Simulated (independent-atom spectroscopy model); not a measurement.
**Li₂BiS₃: ion backscattering**

Material: Li₂BiS₃, density 4.171 g/cm³ (from a DFT-relaxed cell). Simulated ion backscattering from a thin film (Rutherford cross sections with L'Ecuyer screening, mean atomic weights, no energy loss or resonances); ideal resolution, and atoms about as light as the ion give no peak.

Conditions: 2 MeV ⁴He ions, scattering angle 165°.

| energy (keV) | assignment | relative intensity | kinematic factor | cross section (b/sr) |
| --- | --- | --- | --- | --- |
| 150 | Li | 0.12 | 0.0750 | 0.00550 |
| 1221 | S | 11.0 | 0.6105 | 0.332 |
| 1855 | Bi | 100.0 | 0.9275 | 9.07 |
